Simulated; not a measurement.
With PBEsol (plane waves, PAW), S in the monoclinic phase (P2/c; Pearson symbol mP32) relaxes to a = 8.301 Å, b = 13.189 Å, c = 9.469 Å, β = 122.3°. S on 4g has 2 nearest neighbours from 2.06 Å (bent); S on 4g has 2 nearest neighbours from 2.06 Å (bent); S on 4g has 2 nearest neighbours from 2.06 Å (bent); S on 4g has 2 nearest neighbours from 2.06 Å (bent).

It is gapped at this level: 2.18 eV (indirect).

The first step of the workflow began from a Materials Project structure, measured or hypothetical; the Crystallography Open Database files this formula in space group No. 13, but the cells were not matched. It is not the phase usual at ambient conditions (space group No. 70). Symmetry was held in the PBEsol relaxation; whether a distortion lowers the energy is not shown. A crystal of weakly bound molecules computed without a dispersion correction: the cell and the soft elastic constants depend strongly on that.

Potentials: the later of the program's two PAW sets.
